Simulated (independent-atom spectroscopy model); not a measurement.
## X-ray fluorescence of NdCo₄B₄

Material: NdCo₄B₄, density 7.561 g/cm³ (from a DFT-relaxed cell). Calculated with the Sherman equation for a thick sample under monochromatic light: primary fluorescence only, ideal detector. Only a fixed set of main lines is modelled (Kα, Kβ; from Sc Lℓ, Lη, Lα, Lβ1-4,6,15, Lγ1-3; from Gd Mα and Mβ, which are rough), and Siegbahn partners within 80 eV are merged at their weighted mean. Lines under 1 keV or 0.3 % are left out.

Conditions: 59.54 keV photons, incidence 45°, take-off 45° from the surface.

| energy (keV) | assignment | relative intensity | depth (μm) |
| --- | --- | --- | --- |
| 5.228 | Nd Lα1,2 | 0.77 | 5.4 |
| 5.722 | Nd Lβ1 | 0.51 | 6.8 |
| 6.925 | Co Kα1,2 | 0.61 | 4.4 |
| 36.847 | Nd Kα2 | 53.8 | 97 |
| 37.361 | Nd Kα1 | 100.0 | 99 |
| 42.166 | Nd Kβ3 | 12.1 | 120 |
| 42.272 | Nd Kβ1 | 23.5 | 120 |
| 43.338 | Nd Kβ2 | 8.1 | 120 |

The depth is the 1/e sampling depth of each line in this geometry.

No peak is listed for B: its lines are not excited, lie outside the range or fall under the cut.
